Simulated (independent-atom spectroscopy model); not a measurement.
X-ray reflectivity of Co / ZnSe / Si

Model calculation of the specular X-ray reflectivity by Parratt recursion with Névot-Croce roughness and Henke factors; no beam divergence or background; θ is the grazing angle of incidence, not 2θ. Photon energy 6930.3 eV; layers from the top.

```tsv
layer	density (g/cm³)	thickness (nm)	roughness of its top (nm)
Co	8.31	2.81	0.78
ZnSe	4.95	3.77	0.15
Si	2.33	substrate	0.71
```

| θ (°) | log₁₀ R |
| --- | --- |
| 0.1 | -0.01 |
| 0.15 | -0.01 |
| 0.2 | -0.02 |
| 0.25 | -0.03 |
| 0.3 | -0.23 |
| 0.35 | -0.39 |
| 0.4 | -0.56 |
| 0.45 | -0.74 |
| 0.5 | -0.93 |
| 0.55 | -1.13 |
| 0.6 | -1.34 |
| 0.65 | -1.55 |
| 0.7 | -1.76 |
| 0.75 | -1.95 |
| 0.8 | -2.12 |
| 0.85 | -2.26 |
| 0.9 | -2.36 |
| 0.95 | -2.43 |
| 1 | -2.50 |
| 1.05 | -2.57 |
| 1.1 | -2.65 |
| 1.15 | -2.74 |
| 1.2 | -2.84 |
| 1.25 | -2.96 |
| 1.3 | -3.10 |
| 1.35 | -3.25 |
| 1.4 | -3.43 |
| 1.45 | -3.62 |
| 1.5 | -3.84 |
| 1.55 | -4.09 |
| 1.6 | -4.36 |
| 1.65 | -4.65 |
| 1.7 | -4.95 |
| 1.75 | -5.22 |
| 1.8 | -5.37 |
| 1.85 | -5.40 |
| 1.9 | -5.35 |
| 1.95 | -5.28 |
| 2 | -5.22 |
| 2.05 | -5.16 |
| 2.1 | -5.10 |
| 2.15 | -5.06 |
| 2.2 | -5.01 |
| 2.25 | -4.98 |
| 2.3 | -4.96 |
| 2.35 | -4.95 |
| 2.4 | -4.94 |
| 2.45 | -4.95 |
| 2.5 | -4.97 |
| 2.55 | -4.99 |
| 2.6 | -5.02 |
| 2.65 | -5.06 |
| 2.7 | -5.10 |
| 2.75 | -5.15 |
| 2.8 | -5.20 |
| 2.85 | -5.25 |
| 2.9 | -5.30 |
| 2.95 | -5.35 |
| 3 | -5.40 |
| 3.05 | -5.45 |

The reflectivity stays below one half from 0.35° on. Away from its ends the grid shows 1 minimum deeper than 0.02 in log₁₀ R, and log₁₀ R is -5.4 at 3.05°.
